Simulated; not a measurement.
**DyN: competing structures**

Computed with an electronic-structure code, DFT PBE, scalar-relativistic, plane waves, PAW, and for the lanthanide a 4f-in-core norm-conserving potential. All cells share a 630 eV cutoff and Γ-centred k meshes spaced at most about 0.3 Å⁻¹ (about 0.25 or finer for metals, 2π included). No spin polarisation.

Energies over the elements count from the elements' standard structures at the same level (N₂ as a molecule), with no fitted energy shifts.

Temperature and zero-point effects are left out. The comparison covers the computed candidates alone. Kohn–Sham gaps at this level usually fall short of measured ones. The zero gap of Fm-3m, P6_3/mmc may come from the functional, which often closes small gaps.

Invented guesses and database cells were relaxed alike, and ends that match in structure were merged. ΔE counts from the first row. Coordination counts N atoms around Dy (those within 1.25 times the shortest such distance or 1.15 times the sum of covalent radii, 1.27 where that leaves under three). The ends were matched against large subsets of the Crystallography Open Database and the Materials Project, so a missing match doesn't prove that a structure is unreported.

| # | reached from | type and space group | atoms | Å³/atom | coordination | ΔE (meV/atom) | gap on mesh (eV) | in databases |
| --- | --- | --- | --- | --- | --- | --- | --- | --- |
| 1 | a cell as deposited in COD | rock salt, Fm-3m (No. 225) | 2 | 14.7 | Dy 6 | 0 | 0.00 | COD |
| 2 | SbPd type (P6_3/mmc) | anti-nickel arsenide, P6_3/mmc (No. 194) | 4 | 14.6 | Dy 6 | 176 | 0.00 | no match |
| 3 | InAs type (F-43m) | zinc blende, F-43m (No. 216) | 2 | 18.2 | Dy 4 | 219 | 1.92 | no match |

The lowest: Space group Fm-3m (No. 225), cubic, a = 4.900 Å. Around Dy lie 6 N at 2.45 Å; N has 6 Dy at 2.45 Å. Its energy over the elements is −1.68 eV/atom. It is a structure that the Crystallography Open Database (COD) lists.

```
Dy N
1.0
     0.00000    2.44997    2.44997
     2.44997    0.00000    2.44997
     2.44997    2.44997    0.00000
Dy N
1 1
Direct
  0.00000 0.00000 0.00000
  0.50000 0.50000 0.50000
```

The second: Space group P6_3/mmc (No. 194), hexagonal, a = 3.383 Å, c = 5.876 Å. Around Dy lie 6 N at 2.44 Å; N has 6 Dy at 2.44 Å. Counting N atoms around Dy, the first and the second both have Dy 6. Cells relaxed within their symmetry can be saddle points.

```
CELL_PARAMETERS angstrom
3.38279 0.00000 0.00000
-1.69139 2.92958 0.00000
0.00000 0.00000 5.87619
ATOMIC_POSITIONS crystal
Dy 0.33333 0.66667 0.25000
Dy 0.66667 0.33333 0.75000
N 0.00000 0.00000 0.00000
N 0.00000 0.00000 0.50000
```

Some types were kept out of the candidates beforehand, so the set may lack a known form.

The lanthanide is trivalent by construction, without f bands, f moments or other valences. The reference runs of the other elements, and any phases without the lanthanide, used 420 eV, which shifts energies against them by under 10 meV/atom. The lanthanide's reference is the lowest of its hcp, dhcp and fcc cells.
